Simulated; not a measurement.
AgI:
```cif
data_Ag2I2
_chemical_formula_sum 'I2 Ag2'
_space_group_name_H-M_alt 'P63mc'
_space_group_IT_number 186
_space_group_name_Hall 'P 6c -2c'
_cell_length_a 4.65065
_cell_length_b 4.65065
_cell_length_c 7.59731
_cell_angle_alpha 90.000
_cell_angle_beta 90.000
_cell_angle_gamma 120.000
loop_
_atom_site_label
_atom_site_type_symbol
_atom_site_symmetry_multiplicity
_atom_site_Wyckoff_symbol
_atom_site_fract_x
_atom_site_fract_y
_atom_site_fract_z
_atom_site_occupancy
I1 I 2 b 0.33333 0.66667 0.00255 1
Ag1 Ag 2 b 0.66667 0.33333 0.12745 1
```

Relaxed with r²SCAN.

### Question
Which orbitals make up the states near the band edges in r²SCAN in a plane-wave PAW code?

### Answer
Top 1 eV of the valence band: I 5p 64 %, Ag 4d 33 %. Bottom 1 eV of the conduction band: Ag 5s 72 %, I 5s 13 %, I 5p 12 %. Projections are on Löwdin-orthogonalised atomic valence shells; empty p or d shells of many metals are not among them.

### Question
Tabulate the density of states.

### Answer
States/eV per cell of 4 atoms, in 0.25 eV bins, energy from the valence-band maximum.

```tsv
E (eV)	total	Ag 4d	I 5p	Ag 5s
-7.85	0.00	0.00	0.00	0.00
-7.60	0.00	0.00	0.00	0.00
-7.35	0.00	0.00	0.00	0.00
-7.10	0.00	0.00	0.00	0.00
-6.85	0.00	0.00	0.00	0.00
-6.60	0.00	0.00	0.00	0.00
-6.35	0.00	0.00	0.00	0.00
-6.10	0.00	0.00	0.00	0.00
-5.85	0.00	0.00	0.00	0.00
-5.60	0.00	0.00	0.00	0.00
-5.35	0.00	0.00	0.00	0.00
-5.10	0.00	0.00	0.00	0.00
-4.85	0.00	0.00	0.00	0.00
-4.60	0.00	0.00	0.00	0.00
-4.35	0.13	0.04	0.07	0.02
-4.10	18.23	8.43	8.35	1.36
-3.85	22.64	13.04	8.95	0.55
-3.60	7.00	3.68	2.91	0.38
-3.35	0.00	0.00	0.00	0.00
-3.10	8.71	8.62	0.05	0.01
-2.85	23.43	22.82	0.31	0.20
-2.60	6.74	5.70	0.66	0.22
-2.35	3.94	2.70	0.90	0.20
-2.10	3.22	1.80	1.18	0.13
-1.85	3.54	1.68	1.64	0.12
-1.60	5.45	2.23	2.97	0.11
-1.35	4.66	1.75	2.71	0.08
-1.10	6.64	2.34	4.10	0.06
-0.85	6.71	2.28	4.26	0.04
-0.60	4.07	1.34	2.65	0.02
-0.35	2.19	0.70	1.45	0.01
-0.10	0.68	0.21	0.46	0.00
0.15	0.00	0.00	0.00	0.00
0.40	0.00	0.00	0.00	0.00
0.65	0.00	0.00	0.00	0.00
0.90	0.00	0.00	0.00	0.00
1.15	0.00	0.00	0.00	0.00
1.40	0.00	0.00	0.00	0.00
1.65	0.00	0.00	0.00	0.00
1.90	0.00	0.00	0.00	0.00
2.15	0.05	0.00	0.00	0.04
2.40	0.12	0.00	0.01	0.08
2.65	0.19	0.00	0.02	0.13
2.90	0.29	0.00	0.04	0.20
3.15	0.49	0.00	0.08	0.34
3.40	1.00	0.00	0.16	0.65
3.65	2.50	0.01	0.40	1.46
3.90	2.94	0.01	0.49	1.64
4.15	4.13	0.02	0.71	2.08
4.40	2.54	0.01	0.48	1.32
4.65	1.48	0.01	0.30	0.78
4.90	0.36	0.00	0.06	0.16
5.15	0.89	0.00	0.04	0.09
5.40	5.98	0.03	0.27	0.54
5.65	3.84	0.01	0.17	0.31
5.90	2.87	0.01	0.10	0.21
6.15	1.58	0.00	0.05	0.13
6.40	1.82	0.00	0.03	0.07
```

Space group P6_3mc (wurtzite). The r²SCAN relaxation kept the symmetry of its start; of distortions, only those at the zone centre were tested. No spin polarisation was allowed. Scalar-relativistic: spin–orbit coupling is off unless named, which matters more the heavier the elements.

Potentials: the later of the program's two PAW sets.
